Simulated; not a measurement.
Relaxed structure of Cr(CO)6 on the (010) surface of P, one molecule per 83.1 Å² (the molecule's atoms stand last):

```
CELL_PARAMETERS angstrom
9.96757 0.00000 0.00000
0.00000 8.33373 0.00000
0.00000 0.00000 26.28835
ATOMIC_POSITIONS crystal
P 0.16667 0.46405 0.30432
P 0.16667 0.96405 0.30432
P 0.50000 0.46405 0.30432
P 0.50000 0.96405 0.30432
P 0.83333 0.46405 0.30432
P 0.83333 0.96405 0.30432
P 0.33333 0.28595 0.30432
P 0.33333 0.78595 0.30432
P 0.66667 0.28595 0.30432
P 0.66667 0.78595 0.30432
P 0.00000 0.28595 0.30432
P 0.00000 0.78595 0.30432
P 0.50020 0.03628 0.38617
P 0.49989 0.53615 0.38599
P 0.83351 0.03591 0.38600
P 0.83323 0.53667 0.38618
P 0.16659 0.03578 0.38605
P 0.16663 0.53684 0.38615
P 0.33330 0.21324 0.38626
P 0.33349 0.71382 0.38614
P 0.66693 0.21335 0.38616
P 0.66639 0.71363 0.38610
P 0.00006 0.21323 0.38614
P 0.99987 0.71407 0.38626
Cr 0.52593 0.07043 0.56645
C 0.53810 0.26263 0.52779
O 0.54574 0.38271 0.50632
C 0.51398 0.88222 0.60672
O 0.50658 0.76758 0.63102
C 0.65475 0.96485 0.52506
O 0.73467 0.89807 0.50162
C 0.39867 0.17248 0.60924
O 0.32118 0.23417 0.63515
C 0.38335 0.99174 0.52557
O 0.29468 0.94173 0.50239
C 0.66705 0.14673 0.60840
O 0.75282 0.19314 0.63375
```

Computed with DFT PBE+D3(BJ), scalar-relativistic, plane waves, PAW. Plane waves to 420 eV, a k mesh through Γ of 2×3×1 on the computed 37-atom cell and Gaussian smearing (0.10 eV); no spin polarisation. The cell repeats along c with a dipole correction in the vacuum.

The slab and the molecular layer are also computed alone at these places.

Problem. How does the adsorption energy per molecule split into interaction and deformation?

Solution. E_ads = -0.436 eV: interaction of the rigid parts -0.422 eV, deformation of the slab +0.009 eV, deformation of the molecule with its lateral interactions -0.023 eV.

Problem. How much charge moves across the plane at z = 11.67 Å, midway between slab and molecule?

Solution. No net charge (under 0.01 e); half the integral of |Δρ| is 0.07 e.

Wall time of the runs, where recorded: PBE+D3(BJ) single point (3 runs, 13 to 37 atoms), 12 to 33 s each on 4 threads; PBE+D3(BJ) cell relaxation (4 atoms), 1.7 min on one thread; PBE+D3(BJ) relaxation (4 runs, 13 to 37 atoms), 27 s to 22 min each on 4 threads. They ran on Intel Xeon Platinum 8488C (Sapphire Rapids) or Intel Xeon Platinum 8559C (Emerald Rapids). Launch command of the longest: `dft run input.yaml --threads 4 --pin off --max-ram 10240MiB --backend cpu --events-out ev --progress --plain --runs-dir out`. This isn't a like-for-like benchmark. The hosts were shared with other jobs. The program was a development build.
